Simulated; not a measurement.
Screening note. When a metal or semiconductor film converts to its oxide, the product takes more or less room than the layer it consumed. Under 1 the scale is porous; far over 2 it tends to buckle or spall.

The reference row is SiO2 (P3₂21, hP9). A film 10 nm thick converts fully, free to grow only along its normal.

Where the numbers come from: volume per atom: r²SCAN, relaxed cell; the element's atomic volume: r²SCAN, the element in its room-temperature structure; ΔH_f: r²SCAN, 0 K, against the elements in the same set-up, no fitted corrections.

Runs started from generated or typed cells of the structure named: TiO2; polar orthorhombic HfO2. Over 15 meV/atom above the lowest phase of their formula at hand: polar orthorhombic HfO2 (21 meV/atom, r²SCAN). Spin–orbit coupling is left out unless named. ΔH_f counts from the lowest computed solid of each element, oxygen or nitrogen as a molecular crystal: Hf (P6_3/mmc), O (C2/m, antiferromagnetic), Si (Fd-3m), Ti (P6/mmm, the ω phase, which r²SCAN puts below the room-temperature P6_3/mmc form whose volume is used here).

| crystal | V (Å³/atom) | atoms per host atom | V of the element (Å³/atom) | ΔH_f (eV/atom) |
|---|---|---|---|---|
| TiO2 (Pbca) | 10.72 | 3.000 | 17.31 | −3.294 |
| SiO2 (P3₁21, hP9) | 12.62 | 3.000 | 20.17 | −2.994 |
| SiO2 (P3₂21, hP9), reference | 12.62 | 3.000 | 20.17 | −2.994 |
| polar orthorhombic HfO2 (Pca2₁) | 11.13 | 3.000 | 22.35 | −3.754 |

Model: volume per host atom = V × atoms per host atom; ratio = product volume per host atom/element's volume; thickness = start × ratio.

Problem. Work out product volume per host atom, Pilling–Bedworth ratio and final thickness for polar orthorhombic HfO2.

Solution. 
1. product volume per host atom: 11.13 × 3.000 = 33.390 Å³
2. Pilling–Bedworth ratio: 33.390/22.35 = 1.494
3. final thickness: 10 × 1.494 = 14.9 nm

Problem. Rank all rows by Pilling–Bedworth ratio, lowest first.

Solution. The same steps for every row:

```tsv
crystal	product volume per host atom (Å³)	Pilling–Bedworth ratio	final thickness (nm)
TiO2 (Pbca)	32.160	1.858	18.6
SiO2 (P3₁21, hP9)	37.860	1.877	18.8
SiO2 (P3₂21, hP9), reference	37.860	1.877	18.8
polar orthorhombic HfO2 (Pca2₁)	33.390	1.494	14.9
```

By Pilling–Bedworth ratio (lowest first): polar orthorhombic HfO2 (1.494 ± 0.050), TiO2 (1.858 ± 0.062) ≈ SiO2 (P3₁21, hP9) (1.877 ± 0.062) ≈ SiO2 (P3₂21, hP9) (1.877 ± 0.062). The ± follows from allowances picked for this note (volume per atom 1 %, element's atomic volume 1 %, 3 % for the model), carried to first order and added in quadrature; ≈ joins neighbours closer than their two ± added in quadrature.

Under 1: none. From 1 to 2: TiO2, SiO2 (P3₁21, hP9), SiO2 (P3₂21, hP9), polar orthorhombic HfO2. Over 2: none.

Grown layers are often amorphous and less dense than these crystals (thermal SiO2 exceeds the quartz figure). Phases over 50 meV/atom above the lowest one at hand were not drawn (by r²SCAN where it compared them, else by the largest value; a layered or molecular lowest phase counts only with a dispersion term); other phases could lie lower still. Rows were sampled with a lean to familiar crystals, related or not, whatever their agreement with measurement; tables with many equal figures were not kept. Limits of the draw: ΔH_f under −0.1 eV/atom, no layered crystals; for ΔH_f, runs without a dispersion term, and no Mn. As a rule kept out of such tables: 4f compounds, open-shell compounds run without a Hubbard term, cells found unstable in the tests at hand, cells close to a higher symmetry, and runs set to a pressure or over 12 % in volume from the crystal's fullest run.
